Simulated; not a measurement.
How far is this CdGa₂O₂ from the hull?

The calculation used DFT PBE, scalar-relativistic, plane waves, PAW. All cells share a 420 eV cutoff and Γ-centred k meshes spaced about 0.3 Å⁻¹ or finer (0.25 for metals, 2π included). No spin polarisation.

Energies over the elements count from the elements' standard structures at the same level (O₂ as a molecule), with no fitted energy shifts.

Temperature and zero-point effects are left out.

The competitors are the elements and 8 reference phases of this chemical system (from databases or known types: Cd3Ga, CdGa, CdGa2O4, CdO, CdO2, Ga2O, Ga2O3, GaO), relaxed at the same level; other known phases may be missing.

The candidate was reached from: Bi2TeO2 type (P1), changed on relaxing.

Space group P-1 (No. 2). a = 3.289 Å, b = 4.071 Å, c = 7.104 Å, α = 74.74°, β = 86.19°, γ = 89.99°
```csv
atom,site,symmetry,x,y,z
Cd,1a,-1,0.0000,0.0000,0.0000
Ga,2i,1,0.7668,0.8070,0.3735
O,2i,1,0.7525,0.2656,0.4669
```

The lowest competing mixture at this composition:

```
phase    space group             source  share of atoms  ΔE_f (eV/atom)
   Cd              -            element          0.2000         -0.0060
   Ga              -            element          0.1333         -0.0013
Ga2O3  C2/m (No. 12)  Materials Project          0.6667          -1.823
```

The lowest database cells of Cd (-0.0060) and Ga (-0.0013) lie slightly below the reference, hence the non-zero entries.

Question: What are the hull's energy here, the candidate's formation energy and its margin?

Answer: The hull lies at -1.217 eV/atom, the weighted sum of the last column. The candidate has -1.068 eV/atom, which is 149 meV/atom above it. The candidate matches no cell in the subsets of the Crystallography Open Database and the Materials Project at hand. It is metastable at best. Phonons aren't part of this comparison.
